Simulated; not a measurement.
Crystals of one structure type (fcc (Cu type)), relaxed and computed with DFT-PBEsol with PAW potentials.

| crystal | a (Å) | spin order and moments (μB) |
|---|---|---|
| Li | 4.322 | not spin-polarised |
| Al | … | not spin-polarised |
| Ni | 3.464 | ferromagnetic; net 0.63 per atom; largest site about 0.7 |
| Sr | 5.919 | not spin-polarised |
| Rh | 3.780 | not spin-polarised |
| Pd | 3.875 | not spin-polarised |
| Ir | 3.830 | not spin-polarised |
| Pb | 4.935 | not spin-polarised |

Complete the blanks.


- Al, a (Å): 4.014

Spin orders computed, not proven ground states: Ni, fcc (Cu type) ferromagnetic. Not the usual ambient phase: Li, fcc (Cu type). All cells were relaxed under the symmetry of their starts (and spin orders); stability against distortions was not tested throughout. Rows with no word on spin ran without spin polarisation. Spin–orbit coupling is left out wherever it is not named.

Potentials: the earlier of the program's two PAW sets. The files were generated under PBE; for other functionals the program regenerates the frozen cores, and for LDA and PBEsol the local potential too.
